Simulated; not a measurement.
Si:
```yaml
crystal:
  lattice:
    - [1.91191, -5.34801, 0.00000]
    - [1.91191, 5.34801, 0.00000]
    - [0.00000, 0.00000, 12.65181]
  atoms:
    - { symbol: Si, position: [0.75702, 0.24298, 0.44510] }
    - { symbol: Si, position: [0.24298, 0.75702, 0.55490] }
    - { symbol: Si, position: [0.24298, 0.75702, 0.94510] }
    - { symbol: Si, position: [0.75702, 0.24298, 0.05490] }
    - { symbol: Si, position: [0.42873, 0.57127, 0.65720] }
    - { symbol: Si, position: [0.57127, 0.42873, 0.34280] }
    - { symbol: Si, position: [0.57127, 0.42873, 0.15720] }
    - { symbol: Si, position: [0.42873, 0.57127, 0.84280] }
    - { symbol: Si, position: [0.97118, 0.02882, 0.40936] }
    - { symbol: Si, position: [0.02882, 0.97118, 0.59064] }
    - { symbol: Si, position: [0.02882, 0.97118, 0.90936] }
    - { symbol: Si, position: [0.97118, 0.02882, 0.09064] }
```

Relaxed with PBEsol. Special points in fractions of this cell's reciprocal vectors: Γ (0.000, 0.000, 0.000); Y (-0.500, 0.500, 0.000); C0 (-0.282, 0.718, 0.000); Σ0 (0.282, 0.282, 0.000); Z (0.000, 0.000, 0.500); A0 (0.282, 0.282, 0.500); E0 (-0.282, 0.718, 0.500); T (-0.500, 0.500, 0.500); S (0.000, 0.500, 0.000); R (0.000, 0.500, 0.500).

Question: List the band energies nearest the valence-band maximum at these points for DFT-PBEsol with PAW potentials.

Answer: In eV from the valence-band maximum; about four levels below and three above (degenerate sets whole), none deeper than 8.9 eV; points with the same levels are listed once.

| k | below | above |
|---|---|---|
| Γ | -1.30 -0.99 -0.54 -0.46 | 0.59 1.17 1.24 |
| Y | -1.09 -0.77 -0.42 0.00 | 0.49 0.61 1.48 |
| C0 | -2.10 -1.73 -1.54 -1.23 | 0.77 0.92 1.48 |
| Z | -1.09 -1.09 -0.90 -0.90 | 0.99 0.99 1.38 1.38 |
| A0 | -2.03 -2.03 -1.41 -1.41 | 0.74 0.74 1.83 1.83 |
| T | -1.13 -1.13 -0.12 -0.12 | 0.43 0.43 1.66 1.66 |
| S | -2.19 -2.05 -2.03 -1.25 | 1.16 1.26 1.36 |
| R | -2.01 -2.01 -1.67 -1.67 | 1.34 1.34 1.82 1.82 |

Space group Cmcm. The first step of the workflow began from a Materials Project structure, measured or hypothetical; the Crystallography Open Database copy checked does not list it. It is not the phase usual at ambient conditions (space group No. 227). The cell was relaxed with PBEsol under the symmetry of its start; whether a distortion lowers the energy is not shown.

Potentials: the earlier of the program's two PAW sets. The files were generated under PBE; for other functionals the program regenerates the frozen cores, and for LDA and PBEsol the local potential too.
